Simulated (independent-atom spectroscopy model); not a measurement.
Calculated core-loss signals from Born partial cross sections, each subshell integrated from its own tabulated edge; fine structure, white lines and giant resonances are missing. Listed are K, p, d and f edges from 35 to 3200 eV; where a pair is split by more than 0.35 of the window only the lower edge is given, and overlap of windows is ignored. Conditions: 300 keV beam, collection semi-angle 10 mrad, window 200 eV.

Q: Which composition gives this spectrum?

```
edge (eV)  relative intensity
       72               100.0
      346                12.1
      685                 4.8
     1559                0.14
```

In this model the signal per atom, relative to the largest, is 1.00 for the peak at 72, 0.121 for the peak at 346, 0.00954 for the peak at 685.

A. CaAlF₅
B. CaAl₂F₈
C. Ca₂Al₃F₁₀
D. CaAl₂F₁₀

A: A. Assignments: 72 Al L2,3, 346 Ca L2,3, 685 F K, 1559 Al K. Intensity over signal per atom gives Al 100.0/1.00 ≈ 100, Ca 12.1/0.121 ≈ 100, F 4.8/0.00954 ≈ 500, in the ratio 1 : 1 : 5.
